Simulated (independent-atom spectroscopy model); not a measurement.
Model calculation of the refractive index n = 1 − δ + i β from Henke atomic scattering factors, independent atoms; the tables cover 30 eV to 30 keV.

The intended calculation: Nd₅Ru₂, density 7.72 g/cm³, photon energy 9251.7 eV.

Task: This was typed. What does the program do?

```yaml
formula: Nd5Ru2
density: 7.72   # g/cm3
photon_energy: 9.2517   # eV
```

Result: It refuses the input: photon energy outside the tables. The energy was typed in keV where eV is read. The sound input gives δ = 1.547e-05 and β = 2.064e-06.
